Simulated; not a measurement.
Level of theory: DFT PBE, scalar-relativistic, plane waves, PAW, and for the lanthanide a 4f-in-core norm-conserving potential. All cells share a 690 eV cutoff and Γ-centred k meshes spaced at most about 0.3 Å⁻¹ (about 0.25 or finer for metals, 2π included). No spin polarisation.

Temperature and zero-point effects are left out.

Problem. Order these relaxed structures of Ho₂C₃ by energy, lowest first, with the energy over the lowest of them.
1.

Space group P-3m1 (No. 164). a = 4.088 Å, b = 4.088 Å, c = 5.153 Å, α = 90.00°, β = 90.00°, γ = 120.00°
```
atom  site  symmetry       x       y       z
  Ho    2d       3m. 0.6667  0.3333  0.2408
   C    2d       3m. 0.6667  0.3333  0.7198
   C    1a      -3m. 0.0000  0.0000  0.0000
```

2.

Space group P4/mmm (No. 123). a = 4.731 Å, b = 4.731 Å, c = 7.772 Å, α = 90.00°, β = 90.00°, γ = 90.00°
| atom | site | symmetry | x | y | z |
| --- | --- | --- | --- | --- | --- |
| Ho | 2e | mmm. | 0.0000 | 0.5000 | 0.5000 |
| C | 2h | 4mm | 0.5000 | 0.5000 | 0.3288 |
| C | 1d | 4/mmm | 0.5000 | 0.5000 | 0.5000 |

3.

Space group P-4m2 (No. 115). a = 3.641 Å, b = 3.641 Å, c = 5.126 Å, α = 90.00°, β = 90.00°, γ = 90.00°
```tsv
atom	site	symmetry	x	y	z
Ho	2g	2mm.	0.5000	0.0000	0.2759
C	2g	2mm.	0.0000	0.5000	0.2312
C	1b	-4m2	0.5000	0.5000	0.0000
```

Solution. 3 (0 meV/atom), 2 (95 meV/atom), 1 (220 meV/atom). Counting C atoms around Ho (those within 1.25 times the shortest such distance or 1.15 times the sum of covalent radii; a plus sign parts nearer from farther groups): cell 3 has Ho 2+6; cell 2 has Ho 2+4; cell 1 has Ho 8. Cell 2 holds C–C units of three or more atoms (shortest 1.33 Å) (bonds between like non-metal atoms; other contacts aren't counted). All come from invented guesses. Even the lowest of the cells shown lies +0.71 eV/atom against the elements.

No dispersion correction is applied, so the spacing and binding between layers, chains or molecules are poorly described (P4/mmm), and this can change margins and order among such cells. Cells relaxed within their symmetry can be saddle points. Some types were kept out of the candidates beforehand, so the set may lack a known form.

The lanthanide is trivalent by construction, without f bands, f moments or other valences. The reference runs of the other elements, and any phases without the lanthanide, used 420 eV, which shifts energies against them by under 10 meV/atom. The lanthanide's reference is the lowest of its hcp, dhcp and fcc cells.
